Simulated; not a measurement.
AlCo (nearly CsCl type, P4/mmm) at seven volumes, DFT-r²SCAN with PAW potentials, shape and atoms relaxed at each. One row is withheld.

```
V (Å³/atom)  P (GPa)
-----------  -------
10.311         21.51
10.651         13.18
10.991          6.08
11.331          0.02
11.671             ?
12.011         -9.16
12.351        -12.63
```

Q: Fit the shown pressures and predict the withheld one.

A: P = (3/2)B₀(x^(7/2) − x^(5/2))[1 + (3/4)(B′ − 4)(x − 1)] with x = (V₀/V)^(2/3). Least squares on the six rows gives V₀ = 11.337 Å³/atom, B₀ = 181 GPa, B′ = 4.77. At V = 11.671, x = 0.9808 and P = -4.90 GPa. The run itself gave -5.05 GPa.

The cell lies within 0.08 Å of space group Pm-3m (CsCl type), and the spin order lowers its symmetry: the Co moments alternate from layer to layer along c. The cell was relaxed with r²SCAN under the symmetry of its start, as lowered by the spin order. Spin order of the final state: antiferromagnetic, chosen from 3 collinear starts compared on coarse meshes (ties went to the first, and starts can fall back to one state), not a proven ground state. The Co moments grow from 0.30 to 0.71 μB over these volumes. Real CoAl has no magnetic order, and r²SCAN tends to overstate magnetism in metals, so the fit describes the magnetic state of this functional. Other orbital occupations within this spin state were not tried.

Potentials: the later of the program's two PAW sets.
